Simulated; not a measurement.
Computed with DFT PBE, scalar-relativistic, plane waves, PAW. All cells share a 420 eV cutoff and Γ-centred k meshes spaced at most about 0.3 Å⁻¹ (about 0.25 or finer for metals, 2π included). No spin polarisation.

These are static total energies at zero pressure.

Compare these two cells of AgPbF₂, each relaxed at this level.

1.

```
Ag Pb F
1.0
     3.35970    0.00000    0.00000
    -1.67985    2.90958    0.00000
     0.00000    0.00000    8.07737
Ag Pb F
1 1 2
Cartesian
  0.0000 0.0000 0.0000
  1.6798 0.9699 4.0387
  0.0000 0.0000 2.0916
  0.0000 0.0000 5.9857
```

2.

```
Ag Pb F
1.0
     3.35470    0.00000    0.00000
    -1.67735    2.90525    0.00000
     0.00000    0.00000    7.29196
Ag Pb F
1 1 2
Direct
  0.00000 0.00000 0.00000
  0.00000 0.00000 0.50000
  0.33333 0.66667 0.77614
  0.66667 0.33333 0.22386
```

**Question.** Which form is favoured at zero pressure, and by what margin per atom?

**Answer.** Cell 1 is lower, by 18 meV/atom. Cell 1 has space group P-6m2 (No. 187), 19.7 Å³/atom and no gap on its mesh; cell 2 has space group P-3m1 (No. 164), 17.8 Å³/atom and no gap. Counting F atoms around Ag and Pb (those within 1.25 times the shortest such distance or 1.15 times the sum of covalent radii, 1.27 where that leaves under three; the shortest distance is added where it exceeds 1.18 times the sum of covalent radii), cell 1 has Ag 2, Pb 6 from 2.7 Å and cell 2 has Ag 6 from 2.5 Å, Pb 6 from 2.8 Å. The lower one is the more open, so pressure narrows the difference. In cell 1, Ag has 2 F at 2.09 Å; Pb has 6 F at 2.75 Å and 6 Pb at 3.36 Å; F has 1 Ag at 2.09 Å and 3 Pb at 2.75 Å. In cell 2, Ag has 6 F at 2.53 Å; Pb is surrounded by 6 F at 2.79 Å; F has 3 Ag at 2.53 Å and 3 Pb at 2.79 Å. Both come from invented guesses.

For metals, differences of a few meV/atom aren't resolved. These runs have no spin–orbit coupling, which can matter for Pb. In P-6m2, P-3m1 an odd number of electrons in the primitive cell allows no gap without spin; a larger cell or a magnetic state could open one. A magnetic state wasn't ruled out in cells without spin, among them P-6m2, P-3m1. Cells relaxed within their symmetry can be saddle points.
